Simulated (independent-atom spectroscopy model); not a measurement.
# Microprobe k-ratios of LiP₅

Material: LiP₅, density 2.337 g/cm³ (from a DFT-relaxed cell). Simulated microprobe data: single-scattering Monte Carlo (8000 tracks, Dirac elastic cross sections, Joy-Luo stopping), k-ratios against notional pure-element standards, absorption on the way out, no fluorescence or Coster-Kronig feeding. H to Be give no line.

Beam 20 keV at normal incidence, take-off angle 52.5°.

| line | mass share (%) | k-ratio | k / mass fraction | escaping fraction | mean depth (nm) |
| --- | --- | --- | --- | --- | --- |
| P Kα | 95.7 | 0.948 | 0.99 | 0.90 | 1300 |

Run: 0.57 s of CPU time on 1 thread of Intel(R) Xeon(R) Processor @ 2.60GHz (shared host), peak memory 0.87 GiB. The time includes the standards where they had not yet been cached.
